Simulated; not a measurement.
# YZn5: distorted cells

The calculation used DFT PBE, scalar-relativistic, plane waves, PAW.

Cutoff 420 eV; k points 9×9×8 on the computed 6-atom cell (Γ-centred); Gaussian smearing, width 0.10 eV; no spin polarisation.

Reference cell:

```
CELL_PARAMETERS angstrom
5.18500 0.00000 0.00000
-2.59250 4.49034 0.00000
0.00000 0.00000 4.38200
ATOMIC_POSITIONS crystal
Y 0.00000 0.00000 0.00000
Zn 0.50000 0.00000 0.50000
Zn 0.50000 0.50000 0.50000
Zn 0.00000 0.50000 0.50000
Zn 0.33333 0.66667 0.00000
Zn 0.66667 0.33333 0.00000
```

Each variant moves atoms of this cell by the vectors given, if any (Å), and then applies a symmetric strain (tensor components, Cartesian axes). The reference cell isn't relaxed at this level. Energies are per atom at zero smearing, counted from the lowest variant. Pressure is positive in compression.

1. strain (xx yy zz yz xz xy, %) 2.84 2.84 -0.15 0.00 0.00 0.00
2. strain (xx yy zz yz xz xy, %) 0.87 0.87 2.37 0.00 0.00 0.00
3. strain (xx yy zz yz xz xy, %) 6.07 6.07 0.07 0.00 0.00 0.00
4. strain (xx yy zz yz xz xy, %) 4.01 4.01 1.01 0.00 0.00 0.00
5. strain (xx yy zz yz xz xy, %) -3.38 -3.38 -4.88 0.00 0.00 0.00
6. strain (xx yy zz yz xz xy, %) 1.01 1.01 -7.99 0.00 0.00 0.00
7. strain (xx yy zz yz xz xy, %) -1.21 -1.21 -2.71 0.00 0.00 0.00; moves: Zn5 (0.000, 0.000, -0.433); Zn6 (0.000, 0.000, 0.433)

```tsv
result	ΔE (meV/atom)	P (GPa)	largest force (eV/Å)
A	33.2	-6.74	0.00
B	13.4	-2.20	0.00
C	70.4	13.40	0.00
D	0.0	-3.34	0.00
E	253.4	13.20	3.98
F	17.0	-5.28	0.00
G	12.0	6.88	0.00
```

Q: Which variant gave which result?

A: A is 3, B is 2, C is 5, D is 1, E is 7, F is 4, G is 6.

Run times: 7 timed runs behind this (PBE single point; inputs of 6 atoms) needed 12 to 21 s of wall time each (median 15 s), on one thread (processor not recorded). The program was a development build.
